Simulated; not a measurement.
The relaxed structure here is a generated cell of Si2W: the first start was made by placing the elements on the sites of a structure type, and the end was not matched to a known phase here, so it may be hypothetical. Known forms of Si2W include space group No. 139.

The end point of a relaxation of Si2W. Level of theory: r2SCAN (plane waves to 500 eV, PAW, scalar-relativistic).

```xyz
6
Lattice="2.8870 0.0000 0.0000 -1.4435 2.5002 0.0000 0.0000 0.0000 11.9111" Properties=species:S:1:pos:R:3 pbc="T T T"
W      0.0000     1.6668     2.9778
W      1.4435     0.8334     8.9333
Si     0.0000     1.6668     6.9156
Si     1.4435     0.8334     0.9601
Si     1.4435     0.8334     4.9955
Si     0.0000     1.6668    10.9510
```

### Question
Find the space group and the Wyckoff positions (tolerance 0.01 Å).

### Answer
Space group P6₃/mmc (No. 194); a = 2.8870 Å, b = 2.8870 Å, c = 11.9111 Å, α = 90.00°, β = 90.00°, γ = 120.00°

```tsv
atom	site	symmetry	x	y	z
W	2c	-6m2	0.3333	0.6667	0.2500
Si	4f	3m.	0.6667	0.3333	0.0806
```

### Question
Give the shortest distances between elements (the closest pairs, up to four, under 3.6 Å).

### Answer
Si–Si 2.54 Å; Si–W 2.62 Å; W–W 2.89 Å.

```yaml
volume_per_atom: 14.33 Å³
density: 9.27 g/cm³
band_gap: zero (metallic)
Density of states at the Fermi level: about 0.84 states/eV/atom (0.05 eV Fermi–Dirac broadening, 18×18×4 k-mesh)
```

No spin polarisation in the result. A magnetic state may lie lower.

The run could not lower the symmetry of its start; a shaken copy of this end point relaxes with r2SCAN to P6₃/mmc (No. 194), 0.29 eV/atom lower.
